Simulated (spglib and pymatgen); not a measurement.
## Sr3BiN in Pm-3m

Space group Pm-3m (No. 221); a = b = c = 5.235 Å, α = β = γ = 90.00°

```json
[
 {"atom": "Sr", "site": "3c", "symmetry": "4/mm.m", "x": "0.0000", "y": "0.5000", "z": "0.5000"},
 {"atom": "Bi", "site": "1a", "symmetry": "m-3m", "x": "0.0000", "y": "0.0000", "z": "0.0000"},
 {"atom": "N", "site": "1b", "symmetry": "m-3m", "x": "0.5000", "y": "0.5000", "z": "0.5000"}
]
```

Problem. Describe the stacking of atomic layers parallel to (211) and the surface mesh of an ideal cut.

Solution. Surface mesh 7.403 Å × 9.067 Å, angle 90.0°, area 67.13 Å². The stacking repeats (up to a lateral shift) every 2.137 Å. Layers (atoms within 0.1 Å grouped), per mesh:

| layer | height (Å) | atoms | gap to next (Å) |
|---|---|---|---|
| 1 | 0.00 | Sr2 | 1.07 |
| 2 | 1.07 | Bi N Sr | 1.07 |

Coordinates from mp-570008 of the Materials Project (computed, not measured). Analysis: spglib and pymatgen, 0.01 Å.
